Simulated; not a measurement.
A run. Input:

Input:
```yaml
crystal:
  lattice:
    - [0.0, 2.447911319, 2.447911319]
    - [2.447911319, 0.0, 2.447911319]
    - [2.447911319, 2.447911319, 0.0]
  atoms:
    - { symbol: N, position: [0.0, 0.0, 0.0] }
    - { symbol: Y, position: [0.5, 0.5, 0.5] }
kpoints:
  mp_grid: { grid: [10, 10, 10] }
  band_path:
    path:
      - [[0.0, 0.0, 0.0], [0.5, 0.0, 0.5], [0.625, 0.25, 0.625]]  # Γ-X-U
      - [[0.375, 0.375, 0.75], [0.0, 0.0, 0.0], [0.5, 0.5, 0.5], [0.5, 0.25, 0.75], [0.5, 0.0, 0.5]]  # K-Γ-L-W-X
      - [VBM, CBM]
    npoints: 18
hamiltonian:
  xc: r2scan
  pseudopotentials: { kind: paw }
scf:
  n_extra_bands: 8
  convergence: { dr2_threshold: 0.0000000001 }
  occupations: { method: fixed }
checkpoint: { write: static.run }
output:
  forces: true
  stress: true
  eigenvalues: true
  cutoff_correction: 700 eV
  dos:
    e_range: [-15.0, 12.0]
    de: 0.05
    nscf_kmesh: { grid: [15, 15, 15] }
    projected: { site_lists: { cell: [N, Y] } }
```

Output (shortened):

```
Pseudopotential: N, paw, valence charge 5
Pseudopotential: Y, paw, valence charge 11
Functional definition: r2SCAN
Crystal: 2 atoms, lattice volume = 29.337 Å³
Basis set: ecut = 500 eV, 725 PW (Γ), exchange–correlation on 108×108×108 points (64 copies of the dense FFT grid, shifted against one another)
Bands: 16, of which v1, the nominal top of the filled ones, is band 8 counted from 1 (7 counted from 0)
Symmetry: 48 space group operations
Space group: Fm-3m (ITA 225), of the structure as read, at distance tolerance 3.1e-5 Å
k-points: 47 of 1000
SCF iter   1: F=—  HF=-4248.423775 eV  |F-HF|=—  |Δ(HF+E_count)|=         —  Δρ=1.13e-2  dr2=5.40e-2  dr2_τ=8.94e-2  ethr=1.77e-3  ⟨swp⟩=4.0  Hψ=3334  notcnv=0  defer=239
preconditioner: auto → none
SCF iter   2: F=—  HF=-4248.481104 eV  |F-HF|=—  |Δ(HF+E_count)|=   5.73e-2  Δρ=1.00e-2  dr2=2.14e-2  dr2_τ=5.33e-3  ethr=3.37e-4  ⟨swp⟩=2.0  Hψ=1427  notcnv=0  defer=265
SCF iter   3: F=—  HF=-4248.476905 eV  |F-HF|=—  |Δ(HF+E_count)|=   4.20e-3  Δρ=3.31e-3  dr2=2.18e-3  dr2_τ=1.46e-4  ethr=1.34e-4  ⟨swp⟩=2.1  Hψ=884  notcnv=0  defer=261
SCF iter   4: F=—  HF=-4248.476750 eV  |F-HF|=—  |Δ(HF+E_count)|=   1.55e-4  Δρ=1.14e-3  dr2=4.18e-4  dr2_τ=4.16e-5  ethr=1.37e-5  ⟨swp⟩=2.5  Hψ=923  notcnv=0  defer=274
SCF iter   5: F=—  HF=-4248.476674 eV  |F-HF|=—  |Δ(HF+E_count)|=   7.62e-5  Δρ=3.86e-4  dr2=5.35e-5  dr2_τ=1.02e-6  ethr=2.61e-6  ⟨swp⟩=1.1  Hψ=666  notcnv=0  defer=138
SCF iter   6: F=—  HF=-4248.476662 eV  |F-HF|=—  |Δ(HF+E_count)|=   1.14e-5  Δρ=2.36e-5  dr2=1.83e-7  dr2_τ=1.70e-8  ethr=3.34e-7  ⟨swp⟩=2.0  Hψ=788  notcnv=0  defer=98
SCF iter   7: F=—  HF=-4248.476663 eV  |F-HF|=—  |Δ(HF+E_count)|=   7.42e-7  Δρ=4.73e-6  dr2=8.59e-9  dr2_τ=9.81e-10  ethr=1.14e-9  ⟨swp⟩=2.0  Hψ=813  notcnv=0  defer=98
SCF iter   8: F=—  HF=-4248.476663 eV  |F-HF|=—  |Δ(HF+E_count)|=  3.12e-10  Δρ=6.85e-7  dr2=1.55e-10  dr2_τ=4.12e-12  ethr=5.37e-11  ⟨swp⟩=2.1  Hψ=826  notcnv=0  defer=98
SCF iter   9: F=-4248.476663 eV  HF=-4248.476663 eV  |F-HF|=9.09e-13  |Δ(HF+E_count)|=  7.28e-12  Δρ=7.37e-8  dr2=1.64e-12  dr2_τ=7.87e-14  ethr=1.00e-12  ⟨swp⟩=8.9  Hψ=3239  notcnv=0
SCF 1 converged in 9 iterations: F = -4248.476663 eV  dr2 = 1.64e-12
NSCF: frozen V_eff on 16 k-points
NSCF: frozen V_eff on 16 k-points
NSCF: frozen V_eff on 14 k-points
NSCF: frozen V_eff on 5 k-points
NSCF: frozen V_eff on 5 k-points
NSCF: frozen V_eff on 5 k-points
NSCF: frozen V_eff on 5 k-points
NSCF: frozen V_eff on 5 k-points
NSCF: frozen V_eff on 3 k-points
NSCF: frozen V_eff on 129 k-points
NSCF: frozen V_eff on 120 k-points
SCF converged after 9 iterations
Free energy (F): -4248.476663 eV
Harris-Foulkes:  -4248.476663 eV  (|F-HF|=9.09e-13)
Internal energy: -4248.476663 eV  (E = F + TS)
E sigma→0 (E₀):  -4248.476663 eV
Estimated correction to a cutoff of 700 eV: -0.004264 eV
Fermi energy:    11.780321 eV
--- Per-component energies (eV) ---
  E_band       = -61.896564
  E_kinetic    = 437.586826
  E_local      = -605.910169  (includes V_loc(G=0)·N_el)
  E_nonlocal   = 93.927882
  E_hartree    = 186.974983
  E_xc         = -230.251995
  E_vxc        = -310.034413  (∫ρ·V_xc dr)
  E_paw        = -2969.930043  (= ΣΔE_a)
  E_vpaw       = -68.432102  (= ΣTr[D̂ρ^β])
  E_aug_tail   = 0.000019  (compensation charges beyond the density's cutoff)
  E_vtau       = 17.015440  (kinetic-family band-sum trace: ∫τ·v_τ [+ j·A + Jᵃ·Aᵃ] dr)
  E_ewald      = -1160.690648
  E_core_change = -0.183518  (= ΣΔE_core)
  E_smearing   =  0.000000  (= −TS)
  E_closure    = 0.000000  (closes the sum)
  Σ components = -4248.476663   (vs F -4248.476663, Δ=0.00e0)
  [band-id]    e_kinetic+e_local+e_nonlocal+2·e_hartree+e_vxc+e_vpaw+e_augmentation_tail+e_vtau = -61.896552   (vs E_band -61.896564, Δ=1.16e-5)
--- Forces (eV/Å), atoms counted from 1 ---
  atom   1  N      0.00000000     0.00000000     0.00000000
  atom   2  Y      0.00000000     0.00000000     0.00000000
  max |Σ_I F_I| component: 0.0 eV/Å
--- Stress (GPa, compression-positive) ---
       -0.008145       0.000000       0.000000
        0.000000      -0.008145       0.000000
        0.000000       0.000000      -0.008145
  P = ⅓ Tr σ = -0.0081 GPa (-0.081 kbar)
--- Band table (eV; the first three rows and the last of 47) ---
  k-point 0: bands = ["-30.4303", "-9.4173", "-9.4173", "-9.4173", "-1.8731", "11.7803", "11.7803", "11.7803", "15.3345", "15.3345", "15.3345", "16.6040", "17.3571", "17.3571", "23.3963", "35.8201"]
  k-point 1: bands = ["-30.4190", "-9.5431", "-9.4248", "-9.4248", "-1.7005", "11.1776", "11.4421", "11.4421", "15.4206", "15.5832", "15.5832", "17.1742", "17.8710", "17.8710", "24.0408", "33.8572"]
  k-point 2: bands = ["-30.3892", "-9.8523", "-9.4445", "-9.4445", "-1.2615", "9.9830", "10.7466", "10.7466", "15.6678", "16.2473", "16.2473", "18.4063", "19.1117", "19.1117", "25.5582", "31.5463"]
  k-point 46: bands = ["-30.2720", "-10.0768", "-9.9193", "-9.8254", "-1.0495", "9.7510", "10.2041", "10.3547", "15.2081", "17.2621", "19.5340", "20.1434", "21.0670", "24.9977", "25.1805", "26.8744"]
```

Cost: around 8 core-seconds (rough) on shared cores.

Symmetry was held in the r²SCAN relaxation. No spin polarisation was allowed. Scalar-relativistic: spin–orbit coupling is off unless named, which matters more the heavier the elements.

Potentials: the later of the program's two PAW sets.

The program is a plane-wave DFT code.
